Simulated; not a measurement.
Interlayer sliding in a free bilayer taken from bulk SnS2 (CdI2 type): the upper half of the atoms below is shifted in the plane.

```xyz
6
Lattice="3.6261 0.0000 0.0000 1.8130 3.1403 0.0000 0.0000 0.0000 23.5204" Properties=species:S:1:pos:R:3 pbc="T T T"
S      3.6261     2.0935     7.4951
Sn     0.0000     0.0000     8.9722
S      1.8130     1.0468    10.4483
S      3.6261     2.0935    13.0721
Sn     0.0000     0.0000    14.5482
S      1.8130     1.0468    16.0253
```

In-plane vectors a = (3.626, 0.000) Å, b = (1.813, 3.140) Å, area 11.39 Å². The shift is s times the vector a + b (length 6.281 Å), so s = 1 restores the start. Atoms relax along the normal only. γ = [E(shift) − E(0)] / area.

All values below come from PBEsol-D3(BJ) (plane waves to 420 eV, PAW, scalar-relativistic). k mesh 11×11×1 (Γ-centred), Fermi-Dirac smearing 0.05 eV. E is the zero-smearing estimate. SnS2 was relaxed with its symmetry unable to fall. The zero of γ is zero shift.

```
s      γ (mJ/m²)
-----  ---------
0.000          0
0.083         32
0.167         61
0.250         57
0.333         40
0.417         76
0.500        141
0.583        181
0.667        193
0.750        180
0.833        135
0.917   withheld
```

Fit a Fourier form (three harmonics of 1 − cos and sin) to the given rows and predict γ at s = 0.917.

Least squares on the 11 given rows: γ = (52.8)·[1 − cos(2πs)] + (-63.3)·sin(2πs) + (24.3)·[1 − cos(4πs)] + (24.4)·sin(4πs) + (17.9)·[1 − cos(6πs)], in mJ/m²; root-mean-square residual 2.4 mJ/m². At 0.917 the fit gives 48 mJ/m²; the calculation gives 53 mJ/m², so the interpolation is off by -5 (-9.4 %). 

(The slope of γ gives the shear force per area between the displaced halves; near zero shift its curvature is an elastic stiffness.)
